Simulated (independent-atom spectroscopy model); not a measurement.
## Photoelectron survey of CoTePb₂O₆

Material: CoTePb₂O₆, density 9.024 g/cm³ (from a cell in the Crystallography Open Database). Simulated survey. Each area is atoms × Dirac-Hartree-Slater cross section × dipole angular factor (unpolarised light) × TPP-2M mean free path, with flat transmission and tabulated elemental binding energies, so there are no chemical shifts. The TPP-2M gap parameter is set to 0, which shortens the paths if the solid is an insulator. Listed are full shells bound by more than 14 eV, with kinetic energy above 150 eV and area above 1 % of the strongest (a doublet is listed only if both partners pass the cuts on binding and kinetic energy, and then whole if its stronger partner passes 1 %); Auger lines and the 2s levels of N, O and F are left out, and shallow levels are bands in real solids.

Conditions: photon energy 1486.7 eV, 90° between source and analyser.

```tsv
binding energy (eV)	assignment	relative intensity
18.1	Pb 5d5/2	14.1
20.7	Pb 5d3/2	9.8
40.4	Te 4d5/2	9.4
41.9	Te 4d3/2	6.6
58.9	Co 3p3/2	5.7
59.9	Co 3p1/2	2.9
83.3	Pb 5p3/2	11.9
101.0	Co 3s	3.9
103.3	Te 4p	14.1
106.4	Pb 5p1/2	4.7
136.9	Pb 4f7/2	100.0
141.7	Pb 4f5/2	78.3
147.0	Pb 5s	5.0
169.4	Te 4s	4.2
412.2	Pb 4d5/2	89.8
434.3	Pb 4d3/2	58.5
532.0	O 1s	63.8
573.0	Te 3d5/2	54.2
583.4	Te 3d3/2	37.2
643.5	Pb 4p3/2	37.8
761.9	Pb 4p1/2	11.2
778.1	Co 2p3/2	32.8
793.2	Co 2p1/2	16.7
820.8	Te 3p3/2	26.8
870.8	Te 3p1/2	12.1
891.8	Pb 4s	10.1
925.1	Co 2s	12.3
1006.0	Te 3s	8.0
```

Question: How do the shares of the listed intensity compare with the atomic fractions?

Answer: Pb: 58.1 % of the intensity, 20.0 % of the atoms; Te: 23.3 % of the intensity, 10.0 % of the atoms; Co: 10.0 % of the intensity, 10.0 % of the atoms; O: 8.6 % of the intensity, 60.0 % of the atoms. Subshell cross sections and mean free paths differ from peak to peak.
